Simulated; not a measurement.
MgCdTe6C2, a known structure type with other elements, at an estimated volume

```yaml
crystal:
  lattice:
    - [3.26137, 5.64885, 0.00000]
    - [-3.26137, 5.64885, 0.00000]
    - [0.00000, -3.76590, 7.11898]
  atoms:
    - { symbol: Cd, position: [0.00000, 0.00000, 0.00000] }
    - { symbol: Mg, position: [0.50000, 0.50000, 0.50000] }
    - { symbol: C, position: [0.24350, 0.24350, 0.73050] }
    - { symbol: C, position: [0.75650, 0.75650, 0.26950] }
    - { symbol: Te, position: [0.76180, 0.76620, 0.83670] }
    - { symbol: Te, position: [0.30870, 0.76180, 0.83670] }
    - { symbol: Te, position: [0.76620, 0.30870, 0.83670] }
    - { symbol: Te, position: [0.23820, 0.23380, 0.16330] }
    - { symbol: Te, position: [0.69130, 0.23820, 0.16330] }
    - { symbol: Te, position: [0.23380, 0.69130, 0.16330] }
```

Single point with r2SCAN, no spin polarisation. Cutoff 500 eV, PAW datasets, 6×6×6 Γ-centred k mesh, fermi-dirac filling (width 0.1 eV).

**Question.** Is it stable against the elements?

**Answer.** 2.60 eV an atom against the elements' usual phases (free molecules for gases, crystals otherwise, with no correction for O₂ or N₂), so at this geometry it isn't bound against them. Relaxing would lower it.

**Question.** Is there a gap?

**Answer.** It is a metal, with about 13 states/eV a cell as the mean within 0.25 eV of the Fermi level, mostly C p (61 %) and Te p (32 %).

**Question.** Where is the largest force?

**Answer.** The largest is on Te5 (and as large on other atoms): 6.61 eV/Å, components (-0.11, -5.06, -4.25). It makes 169° with the line to a nearest neighbour, Cd1 at 2.36 Å, pointing away from it.

**Question.** What does the stress say?

**Answer.** The pressure is 22.7 GPa (compression positive), so with the atoms held at these fractions the cell would first expand; the forces are large, so a full relaxation may end otherwise. The principal stresses 16.1, 26.0, 26.0 GPa differ, so its shape would change too.

**Question.** What do density and ELF say about some of the short contacts?

**Answer.** Cd–Te at 2.36 Å: least valence density 0.69 e/Å³ and ELF 0.38 there. Mg–Te at 2.95 Å: least valence density 0.14 e/Å³ and ELF 0.09 there. C–Te at 3.34 Å: least valence density 0.10 e/Å³ and ELF 0.17 there. These are pseudo-fields; inside the PAW spheres they differ from the all-electron ones.

Origin: a known structure type with other elements, at an estimated volume, so it need not be a known compound. Caveats: many states at the Fermi level without spin polarisation, so a magnetic state may lie lower; atoms or cell far from equilibrium.

The run behind this (10 atoms in its input) needed 4 min on one thread (processor not recorded). The program was a development build.
